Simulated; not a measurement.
The relaxed structure here is a generated cell of Si2Ni: the first start was made by placing the elements on the sites of a structure type, and the end was not matched to a known phase here, so it may be hypothetical. Known forms of Si2Ni include space group No. 225.

A relaxed structure of Si2Ni. Space group P6/mmm (No. 191), AFLOW prototype A2B_hP6_191_h_e (C_h, as in Cu2Te). These are PBE (plane waves to 420 eV, PAW, scalar-relativistic) values and carry that method's errors.

```xyz
6
Lattice="4.1279 0.0000 0.0000 -2.0639 3.5749 0.0000 0.0000 0.0000 5.9689" Properties=species:S:1:pos:R:3 pbc="T T T"
Si     0.0000     2.3832     1.2120
Si     2.0639     1.1916     1.2120
Si     2.0639     1.1916     4.7569
Si     0.0000     2.3832     4.7569
Ni     0.0000     0.0000     1.6582
Ni     0.0000     0.0000     4.3106
```

| Item | Result |
|---|---|
| Volume per atom | 14.68 Å³ |
| Band gap | zero (metallic) |
| Density of states at the Fermi level | about 0.20 states/eV/atom (0.05 eV Fermi–Dirac broadening, 13×13×8 k-mesh) |
| Magnetic moment | zero (the starting moments vanished) |
| Shortest distances | Si–Si 2.38 Å; Ni–Si 2.42 Å; Ni–Ni 2.65 Å |
| k-mesh | 13×13×8 |

No spin polarisation in the result: the starting moments vanished. A magnetic state may lie lower.

The run could not lose the symmetry of its start, so the end can be a saddle point.
